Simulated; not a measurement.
According to r²SCAN in a plane-wave PAW code, Co in the dhcp (α-La type) structure (P6_3/mmc) relaxes to a = 2.472 Å, c = 8.073 Å. Co on 2a has 12 nearest neighbours from 2.47 Å (cuboctahedral); Co on 2c has 12 nearest neighbours from 2.47 Å (anticuboctahedral).

Electronic character: metallic (no gap). The magnetic state found is ferromagnetic. The net moment is 1.78 μB per atom.

The bulk modulus is 217 GPa.

The first step of the workflow began from a Materials Project structure, measured or hypothetical. Its sites differ from those of the usual phase in this space group: another stacking or structure type. The cell was relaxed with r²SCAN under the symmetry of its start; its stability against distortions is not shown here. The final state is ferromagnetic, chosen from 5 collinear starts compared on coarse meshes (ties went to the first, and starts can fall back to one state), not a proven ground state. Other orbital occupations within this spin state were not tried. For itinerant 3d metals, meta-GGAs of the SCAN family and hybrids are commonly reported to give too large moments. Axis ratios of metals converge slowly with the k-mesh, so a and c are less sure than the volume.

Potentials: the earlier of the program's two PAW sets. The files were generated under PBE; for other functionals the program regenerates the frozen cores, and for LDA and PBEsol the local potential too.
